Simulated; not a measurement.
A storage capacitor needs a fixed capacitance, and at a given film thickness the permittivity sets the area; how thin a film may be depends on its barriers, which grow with the gap.

The reference row is sapphire. Film 5 nm, capacitance 10 fF, 0.6 V across it, a pillar 20 nm in diameter (0.0628 μm around).

Computed with a plane-wave PAW program. ε₀: LDA, linear response, mean over directions (which differ by under 30 %); gap: HSE06, on its own or a semilocal cell; the largest Born charge: LDA, a third of the trace, mean by element. Cells of the HSE06 gaps: its own cell for CaO, LiH, sapphire; the PBEsol cell for Ga3AlN4 (P-43m, cP8); the r²SCAN cell for SnO2, La2O3.

Runs started from generated or typed cells of the structure named: sapphire (for some of its values); SnO2; La2O3. No claim is made that these are known or stable phases: Ga3AlN4 (P-43m, cP8). Spin–orbit coupling is left out unless named; it moves the gap of Ga3AlN4 (P-43m, cP8), SnO2, La2O3 by under 0.05 eV.

Model: C/A = 8.854 ε₀/t; height = C/(C/A)/perimeter; equivalent oxide thickness = 3.9 t/ε₀; charge = (C/A) × V, with 1 fF·V/μm² = 0.1 μC/cm².

| crystal | ε₀ (static) | E_g (eV) | largest Born charge (e) | capacitance (fF/μm²) | pillar height (μm) | EOT (nm) | charge (μC/cm²) |
|---|---|---|---|---|---|---|---|
| CaO (rock salt) | 14.9 | 5.31 | 2.4 | 26.38 | 6.0 | 1.31 | 1.6 |
| LiH (rock salt) | 14.4 | 3.96 | 1.0 | 25.50 | 6.2 | 1.35 | 1.5 |
| sapphire (α-Al2O3), reference | 10.0 | 8.16 | 3.0 | 17.71 | 9.0 | 1.95 | 1.1 |
| Ga3AlN4 (P-43m, cP8) | 9.56 | 3.62 | 2.6 | … | … | … | … |
| SnO2 (rutile) | 12.0 | 2.84 | 4.3 | … | … | … | … |
| La2O3 (P-3m1) | 24.3 | 5.29 | 4.1 | 43.03 | 3.7 | 0.80 | 2.6 |

Question: Complete the blanks.

Answer: 
- Ga3AlN4 (P-43m, cP8): C/A = 8.854 × 9.56/5 = 16.93 fF/μm²; pillar height: 10/16.93/0.0628 = 9.4 μm; EOT: 3.9 × 5/9.56 = 2.04 nm; charge: 0.1 × 16.93 × 0.6 = 1.0 μC/cm².
- SnO2: C/A = 8.854 × 12.0/5 = 21.25 fF/μm²; pillar height: 10/21.25/0.0628 = 7.5 μm; EOT: 3.9 × 5/12.0 = 1.63 nm; charge: 0.1 × 21.25 × 0.6 = 1.3 μC/cm².

By pillar height (lowest first): La2O3 (3.7 ± 0.50), CaO (6.0 ± 0.81) ≈ LiH (6.2 ± 0.84) ≈ SnO2 (7.5 ± 1.0) ≈ sapphire (9.0 ± 1.2) ≈ Ga3AlN4 (P-43m, cP8) (9.4 ± 1.3). The ± follows from allowances picked for this note (ε₀ 12 %, 6 % for the model), carried to first order and added in quadrature; ≈ joins neighbours closer than their two ± added in quadrature. At the edge of that rule, so that a last digit could turn the call: SnO2 and LiH; sapphire and SnO2. On this figure 3 of 5 candidates do clearly better than the reference.

ε₀ near a polar instability depends steeply on volume, functional and temperature; interfacial dead layers lower it in films, and curvature is ignored. HSE06 gaps come from coarse meshes and special points. Where several phases of a formula are at hand, those over 0.1 eV/atom above the lowest were not drawn (by r²SCAN where it compared them, else by the largest value; a layered or molecular lowest phase counts only with a dispersion term); other phases could lie lower still. Crystals of Pb, Bi, Tl or Hg, those whose gap spin–orbit coupling moves by over 0.3 eV, and those of Te, I or Sb with no such test at hand were not drawn. Rows were sampled with a lean to familiar crystals, related or not, whatever their agreement with measurement; tables with many equal figures were not kept. Limits of the draw: gap over 2.8 eV, ε₀ of 8 to 250, no mode under 5 cm⁻¹; for ε, a gap over 0.5 eV at its level, values under 300, no layered crystals; no unfamiliar magnets, and cubic perovskites only if shown or known to be stable. As a rule kept out of such tables: 4f compounds, open-shell compounds run without a Hubbard term, cells found unstable in the tests at hand, cells close to a higher symmetry, and runs set to a pressure or over 12 % in volume from the crystal's fullest run.
